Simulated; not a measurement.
Ca (fcc (Cu type)), relaxed and computed with several functionals (plane waves, PAW). Much of their spread follows the volume that each gives.

| functional | V (Å³/atom) | B₀ by P(V) fit (GPa) |
|---|---|---|
| PBE | 42.18 | 17.4 |
| PBEsol | 40.57 | 17.9 |
| LDA | 37.98 | 19.1 |
| r²SCAN | 43.12 | ? |

Problem. Fit a straight line to ln B₀ against ln V and predict the withheld value.

Solution. Least squares on the 3 shown rows: ln B₀ = -0.90 × ln V + (6.222), with a scatter of 0.3 %. For r²SCAN this gives 17.0. The run itself gave 17.9, a miss of 5.0 % of that, well beyond the scatter: the line misses something about this case.

All cells were relaxed under the symmetry of their starts (and spin orders); stability against distortions was not tested throughout.

Potentials: the earlier of the program's two PAW sets. The files were generated under PBE; for other functionals the program regenerates the frozen cores, and for LDA and PBEsol the local potential too.

The program is a plane-wave DFT code.
